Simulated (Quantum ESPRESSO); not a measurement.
Field gradients of CsH from the PAW reconstruction of the field gradient on a scalar-relativistic PBE ground state (a modified build of Quantum ESPRESSO, JTH datasets), 30 Ha, k-mesh 6×6×6 through Γ:

```yaml
crystal:
  lattice:
    - [3.79932, 0.00000, 0.00000]
    - [0.00000, 3.79932, 0.00000]
    - [0.00000, 0.00000, 3.85659]
  atoms:
    - { symbol: Cs, position: [0.00000, 0.00000, 0.00000] }
    - { symbol: H, position: [0.50000, 0.50000, 0.50000] }
```
The cell was made here from a computed Materials Project entry: strained by +1 % along the cube axis and by -0.5 % across it, atoms relaxed (PBE without dispersion, pw.x of Quantum ESPRESSO, symmetry kept). The parent is CsH in Pm-3m; whether this form has been observed was not checked. Stability against distortions was not tested.

Vzz is the sum of three terms, each taken along its main axis: the smooth valence density, the ions (nucleus and frozen core) with the augmentation charges of all other spheres, and the all-electron minus smooth density in the atom's own sphere. The split hangs on the datasets.  Cores are frozen. Cs had no test against all-electron runs. Spin–orbit coupling is left out, a limit on Cs.

| site | smooth valence density | ions and other spheres | own sphere | Vzz (a.u.) |
|---|---|---|---|---|
| Cs (atom 1) | 0.004 | -0.004 | ? | ? |

Question: Complete the blanks.

Answer: 
- Cs (atom 1), own sphere: -0.076
- Cs (atom 1), Vzz (a.u.): -0.077
